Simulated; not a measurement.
**How far is this LaF5 from the hull?**

Computed with DFT PBE, scalar-relativistic, plane waves, PAW. Settings: cutoff 420 eV, Γ-centred meshes spaced at most about 0.3 Å⁻¹, and about 0.25 Å⁻¹ or finer for metals (2π included), Gaussian smearing. No spin polarisation.

Formation energies are uncorrected and refer to the elements' standard structures at the same level (F₂ as a molecule).

These are static total energies at zero pressure.

The competitors are the elements and 2 reference phases of this chemical system (from databases or known types: LaF2, LaF3), relaxed at the same level; other known phases may be missing.

The candidate was reached from: random cell.

```cif
data_structure
_symmetry_space_group_name_H-M 'P4/mmm'
_symmetry_Int_Tables_number 123
_cell_length_a 6.4096
_cell_length_b 6.4096
_cell_length_c 4.6698
_cell_angle_alpha 90.000
_cell_angle_beta 90.000
_cell_angle_gamma 90.000
_cell_volume 191.85
loop_
_atom_site_label
_atom_site_type_symbol
_atom_site_symmetry_multiplicity
_atom_site_Wyckoff_symbol
_atom_site_fract_x
_atom_site_fract_y
_atom_site_fract_z
_atom_site_occupancy
La1 La 1 b 0.00000 0.00000 0.50000 1
F1 F 4 m 0.65165 0.00000 0.50000 1
F2 F 1 a 0.00000 0.00000 0.00000 1
```

The lowest competing mixture at this composition:

```json
{"phase": "F₂ gas", "space group": "-", "source": "element", "share of atoms": "0.3333", "ΔE_f (eV/atom)": "0.000"}
{"phase": "LaF3", "space group": "P-3c1 (No. 165)", "source": "Materials Project", "share of atoms": "0.6667", "ΔE_f (eV/atom)": "-4.139"}
```

Problem. What are the hull's energy here, the candidate's formation energy and its margin?

Solution. The hull lies at -2.759 eV/atom, the weighted sum of the last column. The candidate has -2.379 eV/atom, which is 0.38 eV/atom above it. The candidate matches no cell in the subsets of the Crystallography Open Database and the Materials Project at hand. Such a cell could exist only far from equilibrium.
